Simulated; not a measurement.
## All-electron runs on Re

System: Re in a typed cell, space group Fm-3m, 1 atom, 15.47 Å³ an atom.

Lattice vectors (Å):
```
0.0000 1.9775 1.9775
1.9775 0.0000 1.9775
1.9775 1.9775 0.0000
```

```csv
atom,x,y,z (fractional)
Re1,0.0000,0.0000,0.0000
```

Calculated by all-electron full-potential LAPW: PBE, scalar-relativistic, point nuclei, basis target 0.25 meV an atom. Sampling: 12×12×12 Γ-centred k-points, Fermi–Dirac smearing of 0.0612 eV. No spin polarisation. Sphere radii are typed in some runs and not in others. Atoms are numbered as listed.

Task: What stress does this run give?

Result: 
All forces vanish by symmetry or stay under 0.004 eV/Å.

Pressure -10.16 GPa; stress xx yy zz yz xz xy (GPa, compression positive): -10.16 -10.16 -10.16 0.00 0.00 0.00.

Task: The same cell and mesh with Dirac core shells (Re 2p 3d 3p) and a basis target of 0.025 meV: how does the result move from the first run?

Result: The pressure goes from -10.16 to -10.02 GPa (+0.14).

Of two timed runs behind this (PBE single point), the shorter took 11 s of wall time and the longer 21 s, on one thread (processor not recorded). The hosts were shared, so the times are rough. The program was a development build.
